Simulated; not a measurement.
## K₆ZnSe₄: Electric field gradients

The cell is a computed structure from the Materials Project (it need not be an observed phase), taken as it stands.

Space group P6_3mc (No. 186); a = 10.1934, c = 7.9039 Å, γ = 120.00°.

| site | Wyckoff | site symmetry | x | y | z |
| --- | --- | --- | --- | --- | --- |
| K1 | 6c | .m. | 0.7054 | 0.8527 | 0.0465 |
| K7 | 6c | .m. | 0.9465 | 0.4732 | 0.8655 |
| Zn | 2b | 3m. | 0.3333 | 0.6667 | 0.7502 |
| Se15 | 2b | 3m. | 0.3333 | 0.6667 | 0.0710 |
| Se17 | 6c | .m. | 0.6065 | 0.8033 | 0.6508 |

One atom of each set is listed.

The numbers come from a DFT calculation (r2SCAN, plane waves and PAW, scalar-relativistic, 500 eV cutoff, Γ-centred 3×3×4 k-points, Fermi–Dirac smearing 0.02 eV).

C_Q = eQV_zz/h, which is 24.18 MHz for Q = 1 b and V_zz = 10²¹ V/m²; η = (V_xx − V_yy)/V_zz.

³⁹K: I = 3/2, Q = 60.30 mb; ⁶⁷Zn: I = 5/2, Q = 122.0 mb. Nuclear quadrupole moments: year-2017 set (Pyykkö).

```json
{"site": "K1", "atoms": "6", "first shell": "4 Se at 3.24–3.29 Å; also 2 K at 3.64 Å", "V_xx, V_yy, V_zz (10²¹ V/m²)": "-0.23, -1.50, 1.73", "η": "0.73", "C_Q (MHz)": "2.52"}
{"site": "K7", "atoms": "6", "first shell": "6 Se at 3.32–3.78 Å; also 2 Zn at 3.53–3.92 Å, 6 K at 3.64–4.06 Å", "V_xx, V_yy, V_zz (10²¹ V/m²)": "0.74, 0.94, -1.68", "η": "0.12", "C_Q (MHz)": "-2.45"}
{"site": "Zn", "atoms": "2", "first shell": "4 Se at 2.54 Å", "V_xx, V_yy, V_zz (10²¹ V/m²)": "-0.042, -0.042, 0.083", "η": "0.00", "C_Q (MHz)": "0.245"}
{"site": "Se15", "atoms": "2", "first shell": "1 Zn at 2.54 Å; also 3 K at 3.29 Å", "V_xx, V_yy, V_zz (10²¹ V/m²)": "-5.83, -5.83, 11.67", "η": "0.00", "C_Q (MHz)": "–"}
{"site": "Se17", "atoms": "6", "first shell": "1 Zn at 2.54 Å; also 5 K at 3.24–3.32 Å", "V_xx, V_yy, V_zz (10²¹ V/m²)": "-6.32, -7.42, 13.75", "η": "0.08", "C_Q (MHz)": "–"}
```

An axis of threefold or higher order runs through Zn and Se15, so V_zz lies along it and η is zero. At Se17 V_zz points along its bond to Zn (within 3°).

Se has no stable isotope with a ground-state quadrupole moment in the table, so no C_Q is given.

With these PAW files V_zz is typically within 2 to 3 % of all-electron values, but misses above 10 % occur on Zn.

The run took 3.3 min of wall time (3.3 min of CPU time) and 2.2 GiB at its peak, on 1 thread of AMD EPYC 7R13 Processor (Zen 3) (x86_64; 16 cores open to the job, memory cap 2.5 GiB, no GPU), a shared host with a load of 0.3 a core.
